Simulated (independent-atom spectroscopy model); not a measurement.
# LaSc₃B₄O₁₂: neutron scattering length density

Material: LaSc₃B₄O₁₂, density 3.817 g/cm³ (from a DFT-relaxed cell). Calculated from tabulated bound coherent scattering lengths (real part) and cross sections, with absorption scaled as 1/v; nuclear scattering only.

Wavelength 0.5 Å.

```
Scattering length density                                : 6.11 × 10⁻⁶ Å⁻²
Critical q                                               : 0.0175 Å⁻¹
Absorption coefficient                                   : 3.97 cm⁻¹
Incoherent coefficient                                   : 0.0968 cm⁻¹
N × coherent cross section (no crystal structure)        : 0.589 cm⁻¹
1/e length, absorption and incoherent                    : 2.46 mm
X-ray scattering length density at Cu Kα (rₑNΣf₁, Henke) : 30.1 × 10⁻⁶ Å⁻²
```
